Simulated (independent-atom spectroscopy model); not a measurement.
Simulated ion backscattering from a thin film (Rutherford cross sections with L'Ecuyer screening, mean atomic weights, no energy loss or resonances); ideal resolution, and atoms about as light as the ion give no peak. Conditions: 2 MeV ⁴He ions, scattering angle 165°.

**Question.** Which composition gives this spectrum?

```
energy (keV)  relative intensity
         862                 6.9
        1335                11.0
        1561                12.9
        1852               100.0
```

In this model the signal per atom, relative to the largest, is 0.0115 for the peak at 862, 0.0548 for the peak at 1335, 0.129 for the peak at 1561, 1.00 for the peak at 1852.

A. K₂Tl₂CuF₈
B. K₂Tl₂Cu₂F₇
C. K₂TlCuF₆
D. K₂Tl₃Cu₂F₅

**Answer.** C. Assignments: 862 F, 1335 K, 1561 Cu, 1852 Tl. Intensity over signal per atom gives F 6.9/0.0115 ≈ 600, K 11.0/0.0548 ≈ 200, Cu 12.9/0.129 ≈ 100, Tl 100.0/1.00 ≈ 100, in the ratio 6 : 2 : 1 : 1.
